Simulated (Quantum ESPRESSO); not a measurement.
Electric field gradients in C₄SO₇ (changed cell)

```
C4O7S
1.0
    6.00939     0.01953     0.01953
    0.01953     6.00939     0.01953
    0.01953     0.01953     6.00939
C S O
4 1 7
Direct
  0.97672   0.97672   0.97672
  0.50642   0.99652   0.50889
  0.50889   0.50642   0.99652
  0.99652   0.50889   0.50642
  0.12519   0.12519   0.12519
  0.86501   0.86501   0.86501
  0.39692   0.87392   0.61375
  0.61412   0.11980   0.40274
  0.61375   0.39692   0.87392
  0.40274   0.61412   0.11980
  0.87392   0.61375   0.39692
  0.11980   0.40274   0.61412
```
The cell was made here from a computed Materials Project entry: one of 8 O replaced by S, cell and atoms relaxed (PBE without dispersion, pw.x of a modified build of Quantum ESPRESSO, symmetry kept). The parent is CO2 in Pa-3; whether this form has been observed was not checked. The swapped cell is a model, not a known phase. Stability against distortions was not tested.

Principal values are ordered |Vxx| ≤ |Vyy| ≤ |Vzz|, η = (Vxx − Vyy)/Vzz, and C_Q = eQVzz/h is given by its size. Cores are frozen. Against all-electron runs on small test molecules, this scheme's |Vzz| missed by +9 % on C, −3 % on S, −2 to +6 % on O. Static lattice: thermal averaging is not included.

Quadrupole moments taken as inputs (sizes, barn, from the tables of PySCF and pymatgen): ³³S 0.0678, ¹⁷O 0.0256.

What do the calculations give at each independent site (field gradients by PBE PAW (JTH datasets; density from pw.x of Quantum ESPRESSO, gradients reconstructed from it by a script), 22.5 Ha, k-mesh 4×4×4 through Γ)?


```json
[
 {"site": "C1 (atom 1)", "site symmetry": "3", "Vzz (a.u.)": "-0.501", "η_Q": "0.00", "∣C_Q∣ (MHz)": "–"},
 {"site": "C2 (atoms 2, 3, 4)", "site symmetry": "1", "Vzz (a.u.)": "-0.513", "η_Q": "0.01", "∣C_Q∣ (MHz)": "–"},
 {"site": "S (atom 5)", "site symmetry": "3", "Vzz (a.u.)": "1.583", "η_Q": "0.00", "∣C_Q∣ (MHz)": "25.2 (³³S)"},
 {"site": "O1 (atom 6)", "site symmetry": "3", "Vzz (a.u.)": "0.346", "η_Q": "0.00", "∣C_Q∣ (MHz)": "2.08 (¹⁷O)"},
 {"site": "O2 (atoms 7, 9, 11)", "site symmetry": "1", "Vzz (a.u.)": "0.718", "η_Q": "0.02", "∣C_Q∣ (MHz)": "4.32 (¹⁷O)"},
 {"site": "O3 (atoms 8, 10, 12)", "site symmetry": "1", "Vzz (a.u.)": "0.718", "η_Q": "0.04", "∣C_Q∣ (MHz)": "4.32 (¹⁷O)"}
]
```
